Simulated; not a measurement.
K2S in space group P6_3/mmc (No. 194; S on 2c, K on 2a, K on 2d) at seven volumes, LDA (plane waves, PAW), shape and atoms relaxed at each. One row is withheld.

```
V (Å³/atom)  P (GPa)  gap on the k-mesh (eV)
-----------  -------  ----------------------
23.417          2.92                    2.64
24.189          1.76                    2.51
24.961          0.80                    2.38
25.733          0.00                    2.27
26.505             ?                       ?
27.277         -1.22                    2.06
28.049         -1.67                    1.97
```

### Question
Fit the shown pressures and predict the withheld one.

### Answer
P = (3/2)B₀(x^(7/2) − x^(5/2))[1 + (3/4)(B′ − 4)(x − 1)] with x = (V₀/V)^(2/3). Least squares on the six rows gives V₀ = 25.732 Å³/atom, B₀ = 24.3 GPa, B′ = 5.18. At V = 26.505, x = 0.9805 and P = -0.67 GPa. The run itself gave -0.67 GPa.

### Question
Do the same for the gap.

### Answer
A parabola in y = ln(V/V₀) gives E_g = 2.27 + (-3.7)y + (3)y² eV; at y = 0.0296 that is 2.16 eV. The run gave 2.16 eV.

The workflow started from an entry of the Crystallography Open Database (COD), which files this formula under 2 space groups. Its standing as an ambient phase is unchecked. The cell was relaxed with LDA under the symmetry of its start; phonons on a q-mesh show weakly imaginary modes. The volume moved by -35 % from the start of the relaxation. The volume fell by over 15 % from the filed cell, which may lack light atoms or belong to other conditions.

Potentials: the later of the program's two PAW sets.
